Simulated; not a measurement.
According to PBE in a plane-wave PAW code, Ru in the dhcp (α-La type) structure (P6_3/mmc) relaxes to a = 2.709 Å, c = 8.701 Å. Ru on 2a has 12 nearest neighbours from 2.68 Å (cuboctahedral); Ru on 2c has 12 nearest neighbours from 2.68 Å (anticuboctahedral).

Electronic character: metallic (no gap). Gap from PBE with spin–orbit coupling: none (metallic).

An equation-of-state fit gives a bulk modulus of 3070 kbar. The highest mode at Γ lies at 223 cm⁻¹.

The cell is a constructed one: a structure type filled with these elements. Its sites differ from those of the usual phase in this space group: another stacking or structure type. The cell was relaxed with PBE under the symmetry of its start; of distortions, only those at the zone centre were tested. No spin polarisation was allowed. As this level gives no gap, phonon frequencies hold no LO–TO term and depend on the k-mesh and smearing (Fermi–Dirac, 0.1 eV here). Axis ratios of metals converge slowly with the k-mesh, so a and c are less sure than the volume. Spin–orbit coupling is left out wherever it is not named.

Potentials: the later of the program's two PAW sets.
